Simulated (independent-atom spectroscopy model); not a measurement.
Data sheet for KGaH₄ from an independent-atom model

Density 2.097 g/cm³ (from a DFT-relaxed cell); formula mass 113 g/mol; mass fractions K 34.6 %, Ga 61.8 %, H 3.6 %.

**X-ray optical constants.** With n = 1 − δ + iβ, δ and β are computed by summing Henke factors over the formula unit; they are rough near edges. The attenuation length counts photoabsorption alone, and no critical angle is given where β exceeds 0.3 δ.

| hν (eV) | δ | β | attenuation length (μm) | critical angle (°) |
| --- | --- | --- | --- | --- |
| 91.84 | 1.365e-02 | 1.035e-02 | 0.104 | – |
| 125 | 8.881e-03 | 7.090e-03 | 0.111 | – |
| 277 | 2.318e-03 | 1.404e-03 | 0.254 | – |
| 929.7 | 3.779e-04 | 6.519e-05 | 1.63 | 1.58 |
| 936 | 3.718e-04 | 6.379e-05 | 1.65 | 1.56 |
| 1253.6 | 2.102e-04 | 8.473e-05 | 0.929 | – |
| 4510.8 | 2.020e-05 | 1.977e-06 | 11.1 | 0.364 |
| 6403.8 | 1.008e-05 | 5.377e-07 | 28.7 | 0.257 |
| 7010 | 8.390e-06 | 3.835e-07 | 36.7 | 0.235 |
| 18600 | 1.215e-06 | 3.814e-08 | 139 | 0.0893 |

The total electron density is 0.604 per Å³.

**Electron mean free paths.** Calculated: TPP-2M for λ, Dirac partial waves of free atoms for elastic scattering, and the effective attenuation length L = λ(1 − 0.738 ω), ω being the single-scattering albedo. The TPP-2M gap parameter is set to 0, which shortens the paths if the solid is an insulator. Both formulas are extrapolated above 2 keV.

TPP-2M valence count per formula unit: 8; free-electron plasmon energy 11.1 eV.

```
energy (eV)  inelastic λ (nm)  elastic (nm)  transport (nm)  albedo  attenuation length (nm)
        100             0.581         0.709            1.83   0.241                    0.477
        500              1.66          1.62            6.78   0.196                     1.42
       1000              2.82          2.44            16.1   0.149                     2.51
       1910              4.74          3.67            39.6   0.107                     4.36
       1930              4.78          3.70            40.2   0.106                     4.40
       3000              6.87          4.96            77.1   0.082                     6.46
       8000              15.7          10.1             362   0.042                     15.2
      10000              19.0          11.9             518   0.035                     18.5
```

**Electron-excited X-ray lines.** Simulated for a thin foil from relativistic binary-encounter-Bethe cross sections with tabulated yields, Coster-Kronig feeding and branching; no absorption or detector response. Only a fixed set of main lines is modelled (Kα, Kβ; from Sc Lℓ, Lη, Lα, Lβ1-4,6,15, Lγ1-3; from Gd Mα and Mβ, which are rough), and Siegbahn partners within 80 eV are merged at their weighted mean. Lines under 0.5 % are left out.

Conditions: 300 keV beam, spectrum up to 20 keV.

Peaks as energy (keV) (assignment, relative intensity): 0.957 (Ga Lℓ, 4.9), 0.984 (Ga Lη, 2.0), 1.098 (Ga Lα1,2, 94.6), 1.125 (Ga Lβ1, 43.1), 1.193 (Ga Lβ3,4, 5.3), 3.313 (K Kα1,2, 100.0), 3.590 (K Kβ1,3, 11.6), 9.243 (Ga Kα1,2, 92.9), 10.263 (Ga Kβ1,3, 13.1).

**Photoelectron survey.** Peak areas are calculated for a homogeneous solid (computed cross sections, dipole angular factors, TPP-2M paths, tabulated binding energies of the elements, no chemical shifts). The TPP-2M gap parameter is set to 0, which shortens the paths if the solid is an insulator. Listed are full shells bound by more than 14 eV, with kinetic energy above 150 eV and area above 1 % of the strongest (a doublet is listed only if both partners pass the cuts on binding and kinetic energy, and then whole if its stronger partner passes 1 %); Auger lines and the 2s levels of N, O and F are left out, and shallow levels are bands in real solids.

Conditions: photon energy 1486.7 eV, 54.7° between source and analyser.

```
binding energy (eV)  assignment  relative intensity
               18.3        K 3p                 4.9
               18.7       Ga 3d                14.5
               34.8        K 3s                 3.8
              100.0    Ga 3p3/2                27.2
              103.5    Ga 3p1/2                14.1
              159.5       Ga 3s                14.2
              294.6     K 2p3/2                29.9
              297.3     K 2p1/2                15.3
              378.6        K 2s                25.1
             1116.4    Ga 2p3/2               100.0
             1143.2    Ga 2p1/2                48.9
             1299.0       Ga 2s                18.2
```
